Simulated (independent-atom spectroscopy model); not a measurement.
X-ray fluorescence of RbH₂OF

Material: RbH₂OF, density 2.778 g/cm³ (from a DFT-relaxed cell). Calculated with the Sherman equation for a thick sample under monochromatic light: primary fluorescence only, ideal detector. Only a fixed set of main lines is modelled (Kα, Kβ; from Sc Lℓ, Lη, Lα, Lβ1-4,6,15, Lγ1-3; from Gd Mα and Mβ, which are rough), and Siegbahn partners within 80 eV are merged at their weighted mean. Lines under 1 keV or 0.3 % are left out.

Conditions: 20.216 keV photons, incidence 30°, take-off 60° from the surface.

```
energy (keV)  assignment  relative intensity  depth (μm)
      13.375    Rb Kα1,2               100.0          35
      14.958    Rb Kβ1,3                16.5          37
      15.185      Rb Kβ2                 1.9          37
```

The depth is the 1/e sampling depth of each line in this geometry.

No peak is listed for H, O, F: its lines are not excited, lie outside the range or fall under the cut.
